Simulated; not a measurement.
A calculation with the unnamed code. Plane-wave DFT: an element X is put into a periodic supercell of the crystal below and the atoms relax. X is one of the candidates, and is told by the neutral defect's formation energy over the elements (uncorrected), its moments where the run had spin, and its relaxed neighbours, eight at most.

```
cell
1.0
    -3.3810    3.3810    2.1013
     3.3810   -3.3810    2.1013
     3.3810    3.3810   -2.1013
Lu Ag
1 4
Direct
  0.0000 0.0000 0.0000
  0.5971 0.1964 0.7935
  0.8036 0.5971 0.4007
  0.4029 0.8036 0.2065
  0.1964 0.4029 0.5993
```

| quantity | value |
| --- | --- |
| host atoms in supercell | 20 |
| functional | PBE |
| wave cutoff | 420 eV |
| k mesh | 4, 4, 4 |
| k shift | 0.5, 0.5, 0.5 mesh steps |
| gaussian smearing | 0.05 eV |
| start displacement | 0.05 angstrom |
| electrons started on | no chosen atoms |
| candidate elements | N, O, Na, S, Fe, Cu |
| found formation energy | -2.189 eV |
| found largest move from host sites | 0.228 angstrom |

```json
{"supercell vector": "A", "supercell times a (host cell vectors)": "1", "supercell times b (host cell vectors)": "0", "supercell times c (host cell vectors)": "-1"}
{"supercell vector": "B", "supercell times a (host cell vectors)": "1", "supercell times b (host cell vectors)": "2", "supercell times c (host cell vectors)": "1"}
{"supercell vector": "C", "supercell times a (host cell vectors)": "0", "supercell times b (host cell vectors)": "-1", "supercell times c (host cell vectors)": "1"}
```

```
change element   change kind  change place a (host cell vectors)  change place b (host cell vectors)  change place c (host cell vectors)
             X  interstitial                                 0.5                                 0.5                                   0
```

```json
{"found neighbour element": "Lu", "found neighbour distance (angstrom)": "2.066"}
{"found neighbour element": "Lu", "found neighbour distance (angstrom)": "2.066"}
{"found neighbour element": "Ag", "found neighbour distance (angstrom)": "2.383"}
{"found neighbour element": "Ag", "found neighbour distance (angstrom)": "2.383"}
{"found neighbour element": "Ag", "found neighbour distance (angstrom)": "2.383"}
{"found neighbour element": "Ag", "found neighbour distance (angstrom)": "2.383"}
```

**Question.** Which element is X?

**Answer.** O.

Caveats: one random start near the defect, so other minima are possible; the supercell is small.

Wall times: PBE single point (20 atoms), 14 s; PBE cell relaxation (5 atoms), 41 s; PBE relaxation (21 atoms), 12 min. They ran on 8 threads of Arm Neoverse V1. Launch command: `dft run input.yaml --threads 8 --pin off --max-ram 14336MiB --backend cpu --events-out ev --progress --plain --runs-dir out`. The times give a sense of scale, and aren't a controlled comparison. The machines were shared with other jobs. The program was a development build.
